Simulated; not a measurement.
Task: CoPtO2 in space group R-3m (No. 166; Pt on 3a, Co on 3b, O on 6c) is relaxed with PBEsol in a plane-wave PAW code. What lattice parameters of the conventional cell result?

Result: a = 2.809 Å, c = 17.711 Å.

Task: Give the free coordinates with the occupied sites.

Result: In one choice of origin and axes:

```csv
atom,site,symmetry,x,y,z
Pt,3a,-3m,0.0000,0.0000,0.0000
Co,3b,-3m,0.0000,0.0000,0.5000
O,6c,3m,0.0000,0.0000,0.1122
```

Task: Is it a metal or does it have a gap at this level?

Result: No gap at this level.

Symmetry was held in the PBEsol relaxation. The workflow began spin-polarised and lost its moments. The volume moved by -17 % from the start of the relaxation. No Hubbard U is applied. The compound may be a true metal, but semilocal functionals without U, or a wrong spin order, can also close a gap. Scalar-relativistic: spin–orbit coupling is off unless named, which matters more the heavier the elements.

Potentials: the later of the program's two PAW sets.
